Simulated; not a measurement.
Values for one crystal, relaxed and computed with PBE in a plane-wave PAW code; other levels are named.

* **Volume per atom**: 17.13 Å³
* **Band gap**: 0.35 eV (indirect)
* **Smallest direct gap on the standard path**: 0.74 eV
* **Formation energy from the elements (no fitted shifts)**: -466 meV/atom
* **Valence-band maximum**: off the standard path, at k = (0.161, 0.214, 0.042)
* **Conduction-band minimum**: off the standard path, at k = (0.264, -0.267, 0.333)

**Question.** Pick the material that matches.
(A) LiAlO2, R-3m (Li on 3a, Al on 3b, O on 6c)
(B) MgTe, rock salt
(C) HfBrN, Pmmn (Hf on 2b, Br on 2a, N on 2a)
(D) P2Pd, C2/c (P on 8f, Pd on 4c)

**Answer.** D, P2Pd, C2/c (P on 8f, Pd on 4c)

The workflow started from a Materials Project entry (that database holds measured and hypothetical structures alike); the Crystallography Open Database copy checked does not list it. Whether it is the stable phase at ambient conditions was not checked. Symmetry was held in the PBE relaxation; its stability against distortions is not shown here. The run is not spin-polarised. The references are the lowest solids computed at this level, not always the standard phases. Scalar-relativistic: spin–orbit coupling is off unless named, which matters more the heavier the elements.

Potentials: the later of the program's two PAW sets.
